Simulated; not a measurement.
TiPbO₃ (tetragonal-perovskite type, space group P4mm)

```cif
data_O3PbTi
_chemical_formula_sum 'Ti1 Pb1 O3'
_space_group_name_H-M_alt 'P4mm'
_space_group_IT_number 99
_space_group_name_Hall 'P 4 -2'
_cell_length_a 3.85890
_cell_length_b 3.85890
_cell_length_c 4.26915
_cell_angle_alpha 90.000
_cell_angle_beta 90.000
_cell_angle_gamma 90.000
loop_
_atom_site_label
_atom_site_type_symbol
_atom_site_symmetry_multiplicity
_atom_site_Wyckoff_symbol
_atom_site_fract_x
_atom_site_fract_y
_atom_site_fract_z
_atom_site_occupancy
Ti1 Ti 1 b 0.50000 0.50000 0.46630 1
Pb1 Pb 1 a 0.00000 0.00000 0.00664 1
O1 O 1 b 0.50000 0.50000 0.87880 1
O2 O 2 c 0.00000 0.50000 0.37713 1
```

This relaxed cell (volume V₀) is scaled evenly in all directions, its shape held. The atoms relax within the cell's symmetry.

Calculation: PBEsol (plane waves to 420 eV, PAW, scalar-relativistic). k mesh 9×9×8 (Γ-centred), Fermi-Dirac smearing 0.05 eV. The energy includes the smearing's −TS. Stress and pressure are positive under compression. With the shape held, the modulus is that of even scaling; a crystal free to change shape is softer. Spin-orbit coupling is left out, though Pb is heavy. The PAW data are the program's earlier set. TiPbO3 is run without spin polarisation. TiPbO3 was relaxed with its symmetry unable to fall. The zero of ΔE is the relaxed starting cell.

The scan covers V/V₀ from 0.940 to 1.060 in 11 points.

Task: What pressure does the cell carry at V/V₀ = 0.940?

Result: 8.5 GPa.

Task: What is ΔE at V/V₀ = 1.060?

Result: 14.0 meV/atom.

Task: What is ΔE at V/V₀ = 0.940?

Result: 18.7 meV/atom.

(A scan under strain: stresses follow from slopes of the energy per volume, elastic moduli from its curvatures.)
